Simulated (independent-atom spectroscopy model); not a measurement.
Simulated survey. Each area is atoms × Dirac-Hartree-Slater cross section × dipole angular factor (unpolarised light) × TPP-2M mean free path, with flat transmission and tabulated elemental binding energies, so there are no chemical shifts. The TPP-2M gap parameter is set to 0, which shortens the paths if the solid is an insulator. At this photon energy non-dipole terms are ignored and TPP-2M is extrapolated. Listed are full shells bound by more than 14 eV, with kinetic energy above 150 eV and area above 1 % of the strongest (a doublet is listed only if both partners pass the cuts on binding and kinetic energy, and then whole if its stronger partner passes 1 %); Auger lines and the 2s levels of N, O and F are left out, and shallow levels are bands in real solids. Conditions: photon energy 9251.7 eV, 90° between source and analyser; density 7.445 g/cm³.

Problem. Every element of the compound shows at least one peak. Which elements are present, and in what ratio?

```
binding energy (eV)  relative intensity
               39.9                 3.0
               42.3                 1.7
               69.5                 4.3
              188.0                 1.1
              253.9                 2.5
              257.6                 1.8
              417.7                19.4
              447.6                11.0
              544.0                23.3
             2677.0               100.0
             2793.0                56.2
             3043.0                96.2
```

In this model the signal per atom, relative to the largest, is 1.00 for the peak at 2677.0, 0.00537 for the peak at 188.0.

Solution. TcB₂. Assignments: 39.9 Tc 4p3/2, 42.3 Tc 4p1/2, 69.5 Tc 4s, 188.0 B 1s, 253.9 Tc 3d5/2, 257.6 Tc 3d3/2, 417.7 Tc 3p3/2, 447.6 Tc 3p1/2, 544.0 Tc 3s, 2677.0 Tc 2p3/2, 2793.0 Tc 2p1/2, 3043.0 Tc 2s. Intensity over signal per atom gives Tc 100.0/1.00 ≈ 100, B 1.1/0.00537 ≈ 200, in the ratio 1 : 2.
